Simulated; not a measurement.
**Ru, first-principles data**

Ru:
```
CELL_PARAMETERS angstrom
     -1.61914     1.61914     1.36755
      1.61914    -1.61914     1.36755
      1.61914     1.61914    -1.36755
ATOMIC_POSITIONS crystal
  Ru 0.00000 0.00000 0.00000
```
Starting moments (μB, in the order of the atoms Ru): 0.6.

Space group I4/mmm (No. 139), body-centred tetragonal; conventional cell a = b = 3.238 Å, c = 2.735 Å, α = β = γ = 90.00°.

Method: DFT-PBE with PAW potentials. Geometry: relaxed at this level of theory. Other levels are named where they apply.

**Cell and energy**

```
Item                  Result
---------------  -----------
Volume per atom     14.34 Å³
Density          11.70 g/cm³
```

**Electronic structure**

```
Quantity                                                                   Result
------------------------------------  -------------------------------------------
Electronic character                                            metallic (no gap)
Density of states at the Fermi level  1.4 states/eV per atom (mean over ±0.08 eV)
```

**Magnetism**

```
Quantity                                            Result
----------------------------------------  ----------------
Magnetic order                               ferromagnetic
Net moment                                0.60 μB per atom
```

**Mechanics**

```
Property                              Value
----------------------------------  -------
Bulk modulus (Birch–Murnaghan fit)  265 GPa
Pressure derivative B′                  5.0
```

The start of the workflow was typed in or built on a structure type; neither database checked (COD, Materials Project) lists it. It is not the phase usual at ambient conditions (space group No. 194). The PBE relaxation kept the symmetry of its start; whether a distortion lowers the energy is not shown. The final state is ferromagnetic, chosen from 4 collinear starts compared on coarse meshes (ties went to the first, and starts can fall back to one state), not a proven ground state. Axis ratios of metals converge slowly with the k-mesh, so a and c are less sure than the volume. Spin–orbit coupling is left out wherever it is not named.

Potentials: the later of the program's two PAW sets.
